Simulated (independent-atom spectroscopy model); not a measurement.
## Electron backscattering and penetration of RbLiSO₄

Material: RbLiSO₄, density 3.045 g/cm³ (from a DFT-relaxed cell). Simulated by single-scattering Monte Carlo in a thick homogeneous target (6000 tracks per energy, so values carry statistical noise): Dirac partial-wave elastic cross sections of free atoms and continuous slowing down by the Joy-Luo formula, without straggling or secondary electrons. Tracks are followed down to 3 % of the beam energy or 100 eV, whichever is larger.

Beam tilt 70° from the normal.

```csv
beam (keV),backscatter coefficient,mean exit energy / beam energy,depth holding 99 % of tracks (nm),median deposition depth (nm),radius holding 90 % of exits (nm)
2,0.47,0.73,59,12,42
25,0.54,0.79,3700,910,2500
30,0.53,0.79,5100,1300,3500
```

Run: 1.1 s of CPU time on 1 thread of Intel(R) Xeon(R) Processor @ 2.60GHz (shared host), peak memory 0.87 GiB.
